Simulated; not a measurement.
KIO3 in space group R3m (No. 160; K on 3a, I on 3a, O on 9b), the unnamed program at the PBE level (PAW), all energies at zero smearing, with the estimated change up to a 700 eV cutoff added, with one set of potentials and settings (totals compare only within such a set). Cell of 5 atoms (1 K, 1 I, 3 O): -10750.195 eV.

```json
[
 {"element": "K", "reference phase": "Im-3m, 1 atoms in the cell", "E (eV/atom)": "-1537.7858"},
 {"element": "I", "reference phase": "Cmce, 4 atoms in the cell", "E (eV/atom)": "-7512.9095"},
 {"element": "O", "reference phase": "C2/m, 4 atoms in the cell, spin-polarised", "E (eV/atom)": "-565.0000"}
]
```

Formation energy per atom, worked out: (-10750.195 − 1×(-1537.7858) − 1×(-7512.9095) − 3×(-565.0000))/5 = -0.900 eV/atom (-87 kJ per mol of atoms), at 0 K, without zero-point energy or fitted corrections.

The workflow started from a Materials Project entry (that database holds measured and hypothetical structures alike); the Crystallography Open Database files this formula in space group No. 160, but the cells were not matched. Its standing as an ambient phase is unchecked. The PBE relaxation kept the symmetry of its start; its stability against distortions is not shown here. The references are the lowest solids computed at this level, not always the standard phases (solids in place of the gases). Scalar-relativistic: spin–orbit coupling is off unless named, which matters more the heavier the elements.

Potentials: the later of the program's two PAW sets.
